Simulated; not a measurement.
Si$_{3}$N$_{4}$:
```cif
data_N8Si6
_chemical_formula_sum 'Si6 N8'
_space_group_name_H-M_alt 'P63/m'
_space_group_IT_number 176
_space_group_name_Hall '-P 6c'
_cell_length_a 7.60574
_cell_length_b 7.60574
_cell_length_c 2.90569
_cell_angle_alpha 90.000
_cell_angle_beta 90.000
_cell_angle_gamma 120.000
loop_
_atom_site_label
_atom_site_type_symbol
_atom_site_symmetry_multiplicity
_atom_site_Wyckoff_symbol
_atom_site_fract_x
_atom_site_fract_y
_atom_site_fract_z
_atom_site_occupancy
Si1 Si 6 h 0.23066 0.40604 0.25000 1
N1 N 6 h 0.33031 0.03125 0.25000 1
N2 N 2 c 0.33333 0.66667 0.25000 1
```

Relaxed at zero pressure with r²SCAN (plane waves, PAW).

### Question
The volume is raised by 3 % and shape and atoms relax at that volume. What pressure results, and how do the axes share the change?

### Answer
-7.1 GPa; a 1.0 %, b 1.0 %, c 0.9 %; the energy rises by 7 meV/atom.

### Question
The gap sampled on the k-mesh is 5.00 eV before. And after?

### Answer
4.89 eV.

### Question
Give the new structure.

### Answer

Space group P6₃/m (No. 176); a = b = 7.6836 Å, c = 2.9325 Å, α = β = 90.00°, γ = 120.00°

| atom | site | symmetry | x | y | z |
|---|---|---|---|---|---|
| Si | 6h | m.. | 0.2291 | 0.4060 | 0.2500 |
| N | 6h | m.. | 0.3306 | 0.0327 | 0.2500 |
| N | 2c | -6.. | 0.3333 | 0.6667 | 0.2500 |

The phase is kept; no other phase was compared at this pressure.

Space group P6_3/m. The r²SCAN relaxation kept the symmetry of its start.

Potentials: the later of the program's two PAW sets.
